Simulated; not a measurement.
Y₂N:
```cif
data_NY2
_chemical_formula_sum 'N1 Y2'
_space_group_name_H-M_alt 'P 1'
_space_group_IT_number 1
_cell_length_a 3.46383
_cell_length_b 3.46383
_cell_length_c 5.92871
_cell_angle_alpha 90.000
_cell_angle_beta 90.000
_cell_angle_gamma 120.000
loop_
_space_group_symop_operation_xyz
  'x, y, z'
loop_
_atom_site_label
_atom_site_type_symbol
_atom_site_fract_x
_atom_site_fract_y
_atom_site_fract_z
_atom_site_occupancy
N1 N 0.00000 0.00000 0.00000 1
Y1 Y 0.33333 0.66667 0.22155 1
Y2 Y 0.66667 0.33333 0.77845 1
```

Relaxed with PBEsol.

Question: Decompose the optical modes at the zone centre into irreducible representations, and say which are infrared and Raman allowed.

Answer: Point group -3m: Γ_opt = A1g + A2u + Eg + Eu. Infrared: A2u, Eu. Raman: A1g, Eg.

Question: Assign frequencies (DFPT, PBEsol in a plane-wave PAW code).

Answer: Eg 135, A1g 212, A2u 353, Eu 392 cm⁻¹.

Space group P-3m1 (anti-CdI2 type). A made-up cell: these elements were put on the sites of a structure type; neither database checked (COD, Materials Project) lists it. Whether it is the stable phase at ambient conditions was not checked. The PBEsol relaxation kept the symmetry of its start; of distortions, only those at the zone centre were tested. The run is not spin-polarised. With an odd number of electrons in the cell and no spin polarisation, the count alone makes it a metal. As this level gives no gap, phonon frequencies hold no LO–TO term and depend on the k-mesh and smearing (Fermi–Dirac, 0.1 eV here).

Potentials: the earlier of the program's two PAW sets. The files were generated under PBE; for other functionals the program regenerates the frozen cores, and for LDA and PBEsol the local potential too.
